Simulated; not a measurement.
The following input was run with an electronic-structure code.

```yaml
crystal:
  lattice:
    - [3.5864538013, 0.0, 0.0]
    - [-1.7932269007, 3.1059601015, 0.0]
    - [0.0, 0.0, 11.3251579071]
  atoms:
    - { symbol: Sr, position: [0.66666667, 0.33333333, 0.5052044332] }
    - { symbol: Mg, position: [0.66666667, 0.33333333, 0.0045356821] }
    - { symbol: Mg, position: [0.0, 0.0, 0.2342409744] }
    - { symbol: Mg, position: [0.0, 0.0, 0.7560189103] }
basis:
  ecutwfc: 420
kpoints:
  mp_grid: { grid: [12, 12, 4] }
hamiltonian:
  xc: pbe
scf:
  occupations: { method: gaussian, width: 0.1 }
output:
  forces: true
  stress: true
  eigenvalues: true
  populations: true
```

Run as
```bash
dft run input.yaml --threads 1 --pin off --max-ram 1331MiB --backend cpu --events-out ev --progress --plain --runs-dir out
```

Theory: DFT PBE, scalar-relativistic, plane waves, PAW.

Abridged output (final results; tables in files aren't shown):

```
SCF 1 converged in 7 iterations: F = -9314.889547 eV  dr2 = 4.21e-8
SCF converged after 7 iterations
Free energy (F): -9314.889547 eV
Harris-Foulkes:  -9314.889547 eV  (|F-HF|=1.68e-8)
Internal energy: -9314.873627 eV  (E = F + TS)
E sigma→0 (E₀):  -9314.881587 eV
Entropy (-TS):   -0.015920 eV (-3.980 meV/atom)
Fermi energy:    5.040840 eV
--- Per-component energies (eV) ---
  E_band       = -1225.340139
  E_kinetic    = 466.328149
  E_local      = -5857.619626  (includes V_loc(G=0)·N_el)
  E_nonlocal   = 490.520212
  E_hartree    = 2036.294501
  E_xc         = -255.676346
  E_vxc        = -268.227401  (∫ρ·V_xc dr)
  E_paw        = -3573.921766  (= ΣΔE_a)
  E_vpaw       = -128.932850  (= ΣTr[D̂ρ^β])
  E_aug_tail   = -0.000009  (compensation charges beyond the density's cutoff)
  E_ewald      = -2620.798742
  E_smearing   = -0.015920  (= −TS)
--- Forces (eV/Å), atoms counted from 1 ---
  atom   1  Sr     0.00000000     0.00000000    -0.26750401
  atom   2  Mg     0.00000000     0.00000000    -0.12443169
  atom   3  Mg     0.00000000     0.00000000    -0.12562722
  atom   4  Mg     0.00000000     0.00000000     0.51758404
--- Stress (GPa, compression-positive) ---
       -0.273334       0.000000       0.000000
        0.000000      -0.273334       0.000000
        0.000000       0.000000      -1.830057
  P = ⅓ Tr σ = -0.7922 GPa (-7.922 kbar)
--- Band table (eV; the first three rows and the last of 69) ---
  k-point 0: bands = ["-71.2889", "-71.1837", "-71.1612", "-38.0424", "-38.0424", "-38.0423", "-37.9394", "-37.9394", "-37.9326", "-37.9172", "-37.9172", "-37.9099", "-30.8525", "-12.8735", "-12.5539", "-12.5539", "-0.5368", "0.6546", "1.2863", "4.0347", "4.5042", "7.6285", "8.1510", "8.1510"]
  k-point 1: bands = ["-71.2889", "-71.1837", "-71.1612", "-38.0424", "-38.0424", "-38.0423", "-37.9394", "-37.9394", "-37.9326", "-37.9172", "-37.9172", "-37.9099", "-30.8525", "-12.8735", "-12.5539", "-12.5539", "-0.4836", "0.3735", "1.7258", "3.3497", "5.0914", "7.4830", "8.1511", "8.1511"]
  k-point 2: bands = ["-71.2889", "-71.1837", "-71.1612", "-38.0424", "-38.0424", "-38.0423", "-37.9394", "-37.9394", "-37.9326", "-37.9172", "-37.9172", "-37.9099", "-30.8525", "-12.8735", "-12.5539", "-12.5539", "-0.4106", "0.1678", "2.3925", "2.5915", "5.4554", "7.3129", "8.1511", "8.1511"]
  k-point 68: bands = ["-71.2886", "-71.1834", "-71.1609", "-38.0464", "-38.0463", "-38.0415", "-37.9433", "-37.9433", "-37.9319", "-37.9212", "-37.9212", "-37.9092", "-30.7513", "-13.1106", "-13.1062", "-12.7143", "4.3004", "4.5910", "4.6853", "4.9298", "5.0692", "5.2756", "5.5580", "6.1193"]
--- Löwdin populations: 4 sites ---
  site symbol q [e]
     0     Sr      9.3436
     1     Mg      9.5520
     2     Mg      9.5477
     3     Mg      9.5574
  spilling = 0.049985 (of n_electrons = 40.000000)
```

The run converged.

The PBE single point behind this (4 atoms in its input) took 36 s of wall time on one thread (processor not recorded). The program was a development build.
